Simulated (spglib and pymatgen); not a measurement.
Space group I4/mmm (No. 139); a = 4.1383 Å, b = 4.1383 Å, c = 9.9233 Å, α = 90.00°, β = 90.00°, γ = 90.00°

| atom | site | symmetry | x | y | z |
|---|---|---|---|---|---|
| Y | 2a | 4/mmm | 0.0000 | 0.0000 | 0.0000 |
| Si | 4e | 4mm | 0.0000 | 0.0000 | 0.3832 |
| Pd | 4d | -4m2 | 0.0000 | 0.5000 | 0.2500 |

**Question.** Describe the stacking of atomic layers parallel to (001) and the surface mesh of an ideal cut.

**Answer.** Surface mesh 4.138 Å × 4.138 Å, angle 90.0°, area 17.13 Å². The stacking repeats (up to a lateral shift) every 4.962 Å. Layers (atoms within 0.1 Å grouped), per mesh:

| layer | height (Å) | atoms | gap to next (Å) |
|---|---|---|---|
| 1 | 0.00 | Pd2 | 1.32 |
| 2 | 1.32 | Si | 1.16 |
| 3 | 2.48 | Y | 1.16 |
| 4 | 3.64 | Si | 1.32 |

Structure: Materials Project mp-4822, relaxed with DFT. Worked out with spglib and pymatgen to 0.01 Å.
